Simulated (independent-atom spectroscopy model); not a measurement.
**X-ray reflectivity of W / TiO₂ / Al₂O₃**

Calculated: specular X-ray reflectivity by Parratt recursion with Névot-Croce roughness and Henke factors; no beam divergence or background; θ is the grazing angle of incidence, not 2θ. Photon energy 10000 eV; layers from the top.

```
layer  density (g/cm³)  thickness (nm)  roughness of its top (nm)
    W            17.52             8.6                       0.54
 TiO₂             3.64            35.7                       0.74
Al₂O₃             3.95       substrate                       0.69
```

| θ (°) | log₁₀ R |
| --- | --- |
| 0.07 | -0.01 |
| 0.09 | -0.01 |
| 0.11 | -0.02 |
| 0.13 | -0.02 |
| 0.15 | -0.02 |
| 0.17 | -0.03 |
| 0.19 | -0.03 |
| 0.21 | -0.04 |
| 0.23 | -0.04 |
| 0.25 | -0.05 |
| 0.27 | -0.06 |
| 0.29 | -0.08 |
| 0.31 | -0.10 |
| 0.33 | -0.12 |
| 0.35 | -0.14 |
| 0.37 | -0.18 |
| 0.39 | -0.23 |
| 0.41 | -0.29 |
| 0.43 | -0.39 |
| 0.45 | -0.51 |
| 0.47 | -0.66 |
| 0.49 | -0.85 |
| 0.51 | -1.12 |
| 0.53 | -1.45 |
| 0.55 | -1.82 |
| 0.57 | -2.27 |
| 0.59 | -2.43 |
| 0.61 | -2.16 |
| 0.63 | -2.00 |
| 0.65 | -1.90 |
| 0.67 | -1.82 |
| 0.69 | -1.79 |
| 0.71 | -1.81 |
| 0.73 | -1.87 |
| 0.75 | -1.92 |
| 0.77 | -2.00 |
| 0.79 | -2.13 |
| 0.81 | -2.29 |
| 0.83 | -2.44 |
| 0.85 | -2.63 |
| 0.87 | -2.89 |
| 0.89 | -3.17 |
| 0.91 | -3.34 |
| 0.93 | -3.42 |
| 0.95 | -3.38 |
| 0.97 | -3.21 |
| 0.99 | -3.08 |
| 1.01 | -3.02 |
| 1.03 | -2.98 |
| 1.05 | -2.95 |

The reflectivity stays below one half from 0.43° on. Away from its ends the grid shows 2 minima deeper than 0.02 in log₁₀ R, and log₁₀ R is -2.9 at 1.05°.
